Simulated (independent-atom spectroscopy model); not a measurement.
## Bi₉Rh₂I₃: electron backscattering and penetration

Material: Bi₉Rh₂I₃, density 8.379 g/cm³ (from a DFT-relaxed cell). Simulated by single-scattering Monte Carlo in a thick homogeneous target (6000 tracks per energy, so values carry statistical noise): Dirac partial-wave elastic cross sections of free atoms and continuous slowing down by the Joy-Luo formula, without straggling or secondary electrons. Tracks are followed down to 3 % of the beam energy or 100 eV, whichever is larger.

Beam tilt 0° from the normal.

```tsv
beam (keV)	backscatter coefficient	mean exit energy / beam energy	depth holding 99 % of tracks (nm)	median deposition depth (nm)	radius holding 90 % of exits (nm)
5	0.44	0.75	160	44	73
15	0.47	0.77	780	220	390
50	0.49	0.78	5100	1400	2600
```

Run: 1.8 s of CPU time on 1 thread of Intel(R) Xeon(R) Processor @ 2.60GHz (shared host), peak memory 0.87 GiB.
